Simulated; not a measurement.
CaF2 (fluorite)

```xyz
3
Lattice="0.0000 2.7555 2.7555 2.7555 0.0000 2.7555 2.7555 2.7555 0.0000" Properties=species:S:1:pos:R:3 pbc="T T T"
Ca     0.0000     0.0000     0.0000
F      4.1332     4.1332     4.1332
F      1.3777     1.3777     1.3777
```

The volume is varied about the relaxed value V₀ at fixed cell shape. Symmetry pins the atoms to their sites.

Calculation: PBE (plane waves to 420 eV, PAW, scalar-relativistic). k mesh 8×8×8 (Γ-centred), Fermi-Dirac smearing 0.05 eV. The energy includes the smearing's −TS. Stress and pressure are positive under compression. CaF2 was relaxed with its symmetry unable to fall. The relaxation of CaF2 began in Pca2_1 and ended in this group. ΔE is measured from the relaxed starting cell.

| V (Å³/atom) | P (GPa) | ΔE (kJ/mol of atoms) |
|---|---|---|
| 12.553 | 10.3 | 3.95 |
| 12.832 | 7.8 | 2.43 |
| 13.111 | 5.5 | ___ |
| 13.390 | 3.5 | 0.57 |
| 13.669 | 1.6 | 0.14 |
| 13.948 | 0.0 | 0.00 |
| 14.227 | -1.5 | 0.12 |
| 14.505 | -2.8 | 0.48 |
| 14.784 | -4.0 | ___ |
| 15.063 | -5.0 | 1.81 |
| 15.342 | -6.0 | 2.73 |

Fill in the missing entries.


- 13.111, ΔE (kJ/mol of atoms): 1.32
- 14.784, ΔE (kJ/mol of atoms): 1.05

(Under strain, the slope of the energy per volume gives the stress and its curvature an elastic modulus.)
